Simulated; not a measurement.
Input:

Input:
```yaml
crystal:
  lattice:
    - [0.0, 3.4113611319, 3.4113611319]
    - [3.4113611319, 0.0, 3.4113611319]
    - [3.4113611319, 3.4113611319, 0.0]
  atoms:
    - { symbol: Li, position: [0.0, 0.0, 0.0] }
    - { symbol: Li, position: [0.25, 0.25, 0.25] }
    - { symbol: In, position: [0.5, 0.5, 0.5] }
    - { symbol: In, position: [0.75, 0.75, 0.75] }
kpoints:
  mp_grid: { grid: [10, 10, 10] }
hamiltonian:
  xc: r2scan
  pseudopotentials: { kind: paw }
scf:
  occupations: { method: gaussian, width: 0.1 }
relax:
  f_tol: 0.01
  max_steps: 60
  cell: { stress_tol: 0.015 }
output: { eigenvalues: true }
```

Output (shortened):

```
Pseudopotential: Li, paw, valence charge 3
Pseudopotential: In, paw, valence charge 13
Functional definition: r2SCAN
Crystal: 4 atoms, lattice volume = 79.399 Å³
Basis set: ecut = 500 eV, 1989 PW (Γ), exchange–correlation on 144×144×144 points (64 copies of the dense FFT grid, shifted against one another)
Bands: 20, of which v1, the nominal top of the filled ones, is band 16 counted from 1 (15 counted from 0)
Symmetry: 48 space group operations
Space group: Fd-3m (ITA 227), of the structure as read, at distance tolerance 4.3e-5 Å
k-points: 47 of 1000
SCF iter   1: F=—  HF=-11635.296355 eV  |F-HF|=—  |Δ(HF+E_count)|=         —  Δρ=6.35e-3  dr2=2.38e-2  dr2_τ=1.18e-2  ethr=1.77e-3  ⟨swp⟩=5.4  Hψ=4686  notcnv=0
preconditioner: auto → Kerker (q_TF=auto, 2.345 Å⁻¹)
SCF iter   2: F=—  HF=-11635.332284 eV  |F-HF|=—  |Δ(HF+E_count)|=   3.59e-2  Δρ=2.51e-3  dr2=6.61e-3  dr2_τ=1.46e-4  ethr=7.45e-5  ⟨swp⟩=2.0  Hψ=2253  notcnv=0  defer=3
SCF iter   3: F=—  HF=-11635.332158 eV  |F-HF|=—  |Δ(HF+E_count)|=   1.26e-4  Δρ=8.59e-4  dr2=1.60e-3  dr2_τ=1.35e-5  ethr=2.07e-5  ⟨swp⟩=3.0  Hψ=1611  notcnv=0  defer=3
SCF iter   4: F=—  HF=-11635.332239 eV  |F-HF|=—  |Δ(HF+E_count)|=   8.04e-5  Δρ=3.39e-4  dr2=1.83e-4  dr2_τ=1.31e-6  ethr=4.98e-6  ⟨swp⟩=2.0  Hψ=1135  notcnv=0  defer=3
SCF iter   5: F=—  HF=-11635.332253 eV  |F-HF|=—  |Δ(HF+E_count)|=   1.41e-5  Δρ=7.14e-5  dr2=2.29e-6  dr2_τ=2.16e-7  ethr=5.71e-7  ⟨swp⟩=2.9  Hψ=1669  notcnv=0  defer=3
SCF iter   6: F=—  HF=-11635.332254 eV  |F-HF|=—  |Δ(HF+E_count)|=   1.25e-6  Δρ=1.28e-5  dr2=1.53e-7  dr2_τ=3.37e-9  ethr=7.17e-9  ⟨swp⟩=2.9  Hψ=1695  notcnv=0  defer=3
SCF iter   7: F=-11635.332254 eV  HF=-11635.332254 eV  |F-HF|=9.76e-9  |Δ(HF+E_count)|=   2.24e-7  Δρ=2.82e-6  dr2=6.99e-9  dr2_τ=6.68e-11  ethr=3.13e-10  ⟨swp⟩=6.7  Hψ=4055  notcnv=0
SCF 1 converged in 7 iterations: F = -11635.332254 eV  dr2 = 6.99e-9
relax step   1: F+E_penalty+E_count = -11635.33225425 eV  Δ(F+E_penalty+E_count) = +0.000e0 eV  max|allowed force component| = 5.840e-17 eV/Å  Δτ_max = 0.0000 Å  P = +0.046 GPa  Ω = 79.399 Å³  (7 SCF iters, dr2 threshold 1.00e-7 eV, accepted)
Crystal: 4 atoms, lattice volume = 79.530 Å³
iter 1 solved again at ethr=2.99e-9 eV; its pass at ethr=3.10e-3 eV (dr2=9.58e-7 eV) is discarded
SCF iter   1: F=—  HF=-11635.332188 eV  |F-HF|=—  |Δ(HF+E_count)|=         —  Δρ=4.01e-5  dr2=2.12e-6  dr2_τ=2.53e-5  ethr=2.99e-9  ⟨swp⟩=3.0  Hψ=5318  notcnv=0
preconditioner: auto → Kerker (q_TF=auto, 2.344 Å⁻¹)
SCF iter   2: F=—  HF=-11635.332257 eV  |F-HF|=—  |Δ(HF+E_count)|=   6.89e-5  Δρ=3.82e-5  dr2=1.45e-6  dr2_τ=9.76e-9  ethr=2.99e-9  ⟨swp⟩=2.3  Hψ=1719  notcnv=0
SCF iter   3: F=—  HF=-11635.332257 eV  |F-HF|=—  |Δ(HF+E_count)|=   5.93e-8  Δρ=2.03e-5  dr2=4.05e-7  dr2_τ=2.84e-9  ethr=2.99e-9  ⟨swp⟩=2.5  Hψ=1528  notcnv=0
SCF iter   4: F=—  HF=-11635.332257 eV  |F-HF|=—  |Δ(HF+E_count)|=   3.46e-8  Δρ=3.21e-6  dr2=1.97e-8  dr2_τ=1.98e-10  ethr=1.27e-9  ⟨swp⟩=2.0  Hψ=1123  notcnv=0
SCF iter   5: F=-11635.332257 eV  HF=-11635.332257 eV  |F-HF|=5.40e-10  |Δ(HF+E_count)|=   1.54e-9  Δρ=1.08e-6  dr2=1.05e-9  dr2_τ=1.50e-11  ethr=1.62e-11  ⟨swp⟩=5.7  Hψ=3911  notcnv=0
SCF 2 converged in 5 iterations: F = -11635.332257 eV  dr2 = 1.05e-9
relax step   2: F+E_penalty+E_count = -11635.33225714 eV  Δ(F+E_penalty+E_count) = -2.894e-6 eV  max|allowed force component| = 6.361e-17 eV/Å  Δτ_max = 0.0000 Å  P = -0.019 GPa  Ω = 79.530 Å³  energy of the carried Pulay correction = -7.920e-6 eV  (5 SCF …
Crystal: 4 atoms, lattice volume = 79.491 Å³
iter 1 solved again at ethr=2.82e-10 eV; its pass at ethr=3.10e-3 eV (dr2=9.03e-8 eV) is discarded
SCF iter   1: F=—  HF=-11635.332256 eV  |F-HF|=—  |Δ(HF+E_count)|=         —  Δρ=1.25e-5  dr2=1.96e-7  dr2_τ=2.20e-6  ethr=2.82e-10  ⟨swp⟩=3.0  Hψ=5305  notcnv=0
preconditioner: auto → Kerker (q_TF=auto, 2.344 Å⁻¹)
SCF iter   2: F=—  HF=-11635.332262 eV  |F-HF|=—  |Δ(HF+E_count)|=   6.02e-6  Δρ=1.18e-5  dr2=1.30e-7  dr2_τ=9.81e-10  ethr=2.82e-10  ⟨swp⟩=2.2  Hψ=1711  notcnv=0
SCF iter   3: F=—  HF=-11635.332262 eV  |F-HF|=—  |Δ(HF+E_count)|=   1.31e-9  Δρ=6.09e-6  dr2=3.39e-8  dr2_τ=2.88e-10  ethr=2.82e-10  ⟨swp⟩=2.6  Hψ=1468  notcnv=0
SCF iter   4: F=—  HF=-11635.332262 eV  |F-HF|=—  |Δ(HF+E_count)|=   1.20e-9  Δρ=9.18e-7  dr2=1.44e-9  dr2_τ=1.55e-11  ethr=1.06e-10  ⟨swp⟩=2.0  Hψ=1126  notcnv=0
SCF iter   5: F=-11635.332262 eV  HF=-11635.332262 eV  |F-HF|=4.18e-11  |Δ(HF+E_count)|=  1.09e-11  Δρ=2.65e-7  dr2=6.27e-11  dr2_τ=1.19e-12  ethr=2.83e-12  ⟨swp⟩=4.6  Hψ=3016  notcnv=0
SCF 3 converged in 5 iterations: F = -11635.332262 eV  dr2 = 6.27e-11
relax step   3: F+E_penalty+E_count = -11635.33226180 eV  Δ(F+E_penalty+E_count) = -4.656e-6 eV  max|allowed force component| = 6.072e-17 eV/Å  Δτ_max = 0.0000 Å  P =  0.000 GPa  Ω = 79.491 Å³  energy of the carried Pulay correction = -5.583e-6 eV  (5 SCF …
Crystal: 4 atoms, lattice volume = 79.491 Å³
iter 1 solved again at ethr=1.72e-7 eV; its pass at ethr=3.10e-3 eV (dr2=5.51e-5 eV) is discarded
SCF iter   1: F=—  HF=-11635.332223 eV  |F-HF|=—  |Δ(HF+E_count)|=         —  Δρ=5.29e-5  dr2=4.33e-8  dr2_τ=9.15e-10  ethr=1.72e-7  ⟨swp⟩=2.9  Hψ=6849  notcnv=0
preconditioner: auto → Kerker (q_TF=auto, 2.344 Å⁻¹)
SCF iter   2: F=—  HF=-11635.332256 eV  |F-HF|=—  |Δ(HF+E_count)|=   3.31e-5  Δρ=2.67e-5  dr2=1.01e-8  dr2_τ=1.15e-7  ethr=1.35e-10  ⟨swp⟩=2.3  Hψ=1730  notcnv=0
SCF iter   3: F=—  HF=-11635.332269 eV  |F-HF|=—  |Δ(HF+E_count)|=   1.24e-5  Δρ=2.58e-6  dr2=3.83e-10  dr2_τ=1.04e-9  ethr=3.15e-11  ⟨swp⟩=2.0  Hψ=1701  notcnv=0
SCF iter   4: F=—  HF=-11635.332269 eV  |F-HF|=—  |Δ(HF+E_count)|=   1.06e-7  Δρ=4.95e-7  dr2=7.59e-11  dr2_τ=2.12e-11  ethr=1.20e-12  ⟨swp⟩=2.0  Hψ=1701  notcnv=0
SCF iter   5: F=—  HF=-11635.332269 eV  |F-HF|=—  |Δ(HF+E_count)|=   2.63e-9  Δρ=1.23e-7  dr2=1.07e-11  dr2_τ=6.65e-13  ethr=1.00e-12  ⟨swp⟩=3.0  Hψ=1695  notcnv=0
SCF iter   6: F=-11635.332269 eV  HF=-11635.332269 eV  |F-HF|=7.28e-12  |Δ(HF+E_count)|=  1.27e-11  Δρ=1.57e-8  dr2=1.62e-13  dr2_τ=7.83e-15  ethr=1.00e-12  ⟨swp⟩=5.9  Hψ=3983  notcnv=0
SCF 4 converged in 6 iterations: F = -11635.332269 eV  dr2 = 1.62e-13
relax step   4: F+E_penalty+E_count = -11635.33226891 eV  Δ(F+E_penalty+E_count) = -7.107e-6 eV  max|allowed force component| = 7.517e-17 eV/Å  Δτ_max = 0.0000 Å  P = +0.000 GPa  Ω = 79.491 Å³  stress off target by 6.29e-5 GPa  SCF on the basis re-selected at …
basis re-selected at this cell: Δ(F+E_penalty+E_count) = -7.107e-6 eV, ΔP = +0.000 GPa vs the last step
the relaxation is at rest under the 48 symmetry operations that the run kept from its start: a minimum is not shown …
SCF converged after 6 iterations
Free energy (F): -11635.332269 eV
Harris-Foulkes:  -11635.332269 eV  (|F-HF|=7.28e-12)
Internal energy: -11635.328368 eV  (E = F + TS)
E sigma→0 (E₀):  -11635.330319 eV
Entropy (-TS):   -0.003900 eV (-0.975 meV/atom)
Fermi energy:    8.475123 eV
--- Per-component energies (eV) ---
  E_band       = -277.286344
  E_kinetic    = 530.262399
  E_local      = -2739.700317  (includes V_loc(G=0)·N_el)
  E_nonlocal   = 666.054722
  E_hartree    = 1074.665029
  E_xc         = -423.628547
  E_vxc        = -245.374592  (∫ρ·V_xc dr)
  E_paw        = -8410.714916  (= ΣΔE_a)
  E_vpaw       = -655.176771  (= ΣTr[D̂ρ^β])
  E_aug_tail   = -0.000205  (compensation charges beyond the density's cutoff)
  E_vtau       = 17.318354  (kinetic-family band-sum trace: ∫τ·v_τ [+ j·A + Jᵃ·Aᵃ] dr)
  E_ewald      = -2334.197625
  E_core_change = 1.931092  (= ΣΔE_core)
  E_smearing   = -0.003900  (= −TS)
  E_closure    =  0.000000  (closes the sum)
  Σ components = -11635.332269   (vs F -11635.332269, Δ=0.00e0)
  [band-id]    e_kinetic+e_local+e_nonlocal+2·e_hartree+e_vxc+e_vpaw+e_augmentation_tail+e_vtau = -277.286352   (vs E_band -277.286344, Δ=-8.19e-6)
--- Forces (eV/Å), atoms counted from 1 ---
  atom   1  Li     0.00000000     0.00000000     0.00000000
  atom   2  Li     0.00000000     0.00000000     0.00000000
  atom   3  In     0.00000000     0.00000000     0.00000000
  atom   4  In     0.00000000     0.00000000     0.00000000
  max |Σ_I F_I| component: 6.94e-17 eV/Å
--- Stress (GPa, compression-positive) ---
        0.000063       0.000000       0.000000
        0.000000       0.000063       0.000000
        0.000000       0.000000       0.000063
  P = ⅓ Tr σ = 0.0001 GPa (0.001 kbar)
--- Band table (eV; the first three rows and the last of 47) ---
  k-point 0: bands = ["-40.9666", "-40.9499", "-7.4899", "-7.4899", "-7.4899", "-7.4435", "-7.4435", "-7.0786", "-7.0786", "-7.0786", "-7.0086", "-7.0086", "-1.3846", "9.0025", "9.0025", "9.0025", "9.1969", "9.4234", "9.4234", "9.4234"]
  k-point 1: bands = ["-40.9662", "-40.9502", "-7.5034", "-7.5034", "-7.4875", "-7.4255", "-7.4255", "-7.0858", "-7.0858", "-7.0818", "-7.0034", "-7.0034", "-1.2907", "7.3081", "8.5238", "8.5238", "9.1886", "9.9756", "9.9756", "11.0264"]
  k-point 2: bands = ["-40.9654", "-40.9511", "-7.5202", "-7.5202", "-7.4817", "-7.3984", "-7.3984", "-7.0984", "-7.0984", "-7.0899", "-6.9946", "-6.9946", "-1.0128", "5.6237", "8.0320", "8.0320", "8.9532", "10.3122", "10.3122", "11.9087"]
  k-point 46: bands = ["-40.9582", "-40.9582", "-7.5742", "-7.5742", "-7.3524", "-7.3524", "-7.2375", "-7.2375", "-7.1727", "-7.1727", "-6.9368", "-6.9368", "1.7984", "1.7984", "4.8697", "4.8697", "10.1554", "10.1554", "12.3189", "12.3189"]
--- Relaxed structure (3 steps of the walk, 3 accepted, 1 SCFs on fresh bases) ---
  F+E_penalty+E_count = -11635.33226891 eV   max|allowed force component| = 7.517e-17 eV/Å   (the final SCF, on the basis selected at the relaxed cell)
  cell:  # Å, volume = 79.4912 Å³
    - [0.0, 3.412686825189095, 3.412686825189095]
    - [3.412686825189095, 0.0, 3.412686825189095]
    - [3.412686825189095, 3.412686825189095, 0.0]
  atoms:
    - { symbol: Li, position: [0.0, 0.0, 0.0] }
    - { symbol: Li, position: [0.25, 0.25, 0.25] }
    - { symbol: In, position: [0.5, 0.5, 0.5] }
    - { symbol: In, position: [0.75, 0.75, 0.75] }
```

Cost: roughly 30 core-seconds on shared cores.

The first step of the workflow began from a Materials Project structure, measured or hypothetical; the Crystallography Open Database files this formula in space group No. 227, but the cells were not matched. Whether it is the stable phase at ambient conditions was not checked. The r²SCAN relaxation kept the symmetry of its start; whether a distortion lowers the energy is not shown. Spin–orbit coupling is left out wherever it is not named.

Potentials: the later of the program's two PAW sets.

The program is a plane-wave DFT code.
